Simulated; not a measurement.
**A plane-wave run on La3Ru**

Input file of the program:

```yaml
crystal:
  lattice:
    - [4.98773, 0.0, 0.0]
    - [0.0, 4.98773, 0.0]
    - [0.0, 0.0, 4.98773]
  atoms:
    - { symbol: La, position: [0.0, 0.5, 0.5] }
    - { symbol: La, position: [0.5, 0.0, 0.5] }
    - { symbol: La, position: [0.5, 0.5, 0.0] }
    - { symbol: Ru, position: [0.0, 0.0, 0.0] }
  symmetry: { tolerance: 0.0003 }
kpoints:
  mp_grid: { grid: [7, 7, 7], shift: [0, 0, 0] }
  band_path:
    path:
      - [0.0, 0.0, 0.0]
      - [0.0, 0.5, 0.0]
      - [0.5, 0.5, 0.0]
      - [0.0, 0.0, 0.0]
      - [0.5, 0.5, 0.5]
      - [0.0, 0.5, 0.0]
    npoints: 10
magnetization:
  noncollinear: true
  spin_orbit: true
scf:
  occupations: { method: fermi_dirac }
  lower_state_search: "off"
  max_iter: 200
hamiltonian:
  pseudopotentials: { kind: paw_fr }
  xc: pbe
basis:
  ecutwfc: 420
  fft_grid_basis: typed
output:
  forces: true
  stress: true
  eigenvalues: true
  bader: true
  populations: true
  elf: true
  write_potential: true
  volumetric_format: npy
  dos:
    e_range: [-12, 8]
    de: 0.05
    projected: { site_lists: { La: [La], Ru: [Ru] } }
    method: { smearing: { sigma: 0.1, scheme: gaussian } }
checkpoint:
  read: saved_state
```

The run starts from an earlier solution of this cell. The state carries no moments; the state need not be the lowest.

Parts of the output:

```
SCF iter   1: F=—  Δρ=1.20e-3  dr2=2.04e-3  dr2_m=0.00e0 (ungated)  |M|=0.00e0 ∫|m|=0.00e0 μB
SCF iter   2: F=—  Δρ=8.86e-4  dr2=6.53e-4  dr2_m=0.00e0 (ungated)  |M|=0.00e0 ∫|m|=0.00e0 μB
SCF iter   3: F=—  Δρ=6.02e-4  dr2=2.29e-4  dr2_m=0.00e0 (ungated)  |M|=0.00e0 ∫|m|=0.00e0 μB
SCF iter   4: F=—  Δρ=2.90e-4  dr2=5.80e-5  dr2_m=0.00e0 (ungated)  |M|=0.00e0 ∫|m|=0.00e0 μB
SCF iter   5: F=—  Δρ=5.40e-5  dr2=4.86e-6  dr2_m=0.00e0 (ungated)  |M|=0.00e0 ∫|m|=0.00e0 μB
SCF iter   6: F=—  Δρ=9.17e-6  dr2=1.60e-7  dr2_m=0.00e0 (ungated)  |M|=0.00e0 ∫|m|=0.00e0 μB
SCF iter   7: F=-24645.5541 eV  Δρ=2.20e-6  dr2=1.20e-8  dr2_m=0.00e0 (ungated)  |M|=0.00e0 ∫|m|=0.00e0 μB
Magnetization: |M| = 0.0000 μB,  M = (+0.0000, +0.0000, +0.0000) μB
Absolute magnetization: 0.0000 μB (∫|m|)
  site 0: m = (+0.0000, +0.0000, +0.0000) μB, |m| = 0.0000 μB  (R = 1.45 Å)
  site 1: m = (+0.0000, +0.0000, +0.0000) μB, |m| = 0.0000 μB  (R = 1.45 Å)
  site 2: m = (+0.0000, +0.0000, +0.0000) μB, |m| = 0.0000 μB  (R = 1.45 Å)
  site 3: m = (+0.0000, +0.0000, +0.0000) μB, |m| = 0.0000 μB  (R = 1.45 Å)
Free energy (F): -24645.5541 eV
Harris-Foulkes:  -24645.5541 eV  (|F-HF|=6.67e-9)
Internal energy: -24645.3529 eV  (E = F + TS)
E sigma→0 (E₀):  -24645.4535 eV
Entropy (-TS):   -0.2011 eV (-50.284 meV/atom)
Fermi energy:    12.2897 eV
--- Stress (GPa, compression-positive) ---
       -4.3560       0.0000       0.0000
        0.0000      -4.3560       0.0000
        0.0000       0.0000      -4.3560
  P = ⅓ Tr σ = -4.3560 GPa (-43.560 kbar)
--- Löwdin populations: 4 sites ---
  site symbol       q [e]
     0     La     10.9224
     1     La     10.9224
     2     La     10.9224
     3     Ru     16.1344
  spilling = 0.0020 (of n_electrons = 49.0000)
--- Bader charges: 4 sites ---
  site symbol  charge [e]  shift [e]  m_x [muB]  m_y [muB]  m_z [muB]
     0     La      0.5880     0.0000     0.0000     0.0000     0.0000
     1     La      0.5880     0.0000     0.0000     0.0000     0.0000
     2     La      0.5880     0.0000     0.0000     0.0000     0.0000
     3     Ru     -1.7640     0.0000     0.0000     0.0000     0.0000
```

Absolute energies hang on the potentials; compare differences alone.

Origin: a known structure type with other elements, at an estimated volume, so it need not be a known compound. Caveats: started without moments under time reversal, so no moment could form; f levels without a U or exact exchange are poorly placed.

Run time: the run behind this (4 atoms in its input) took 66 s (wall time) on 2 threads (processor not recorded). The program was a development build.
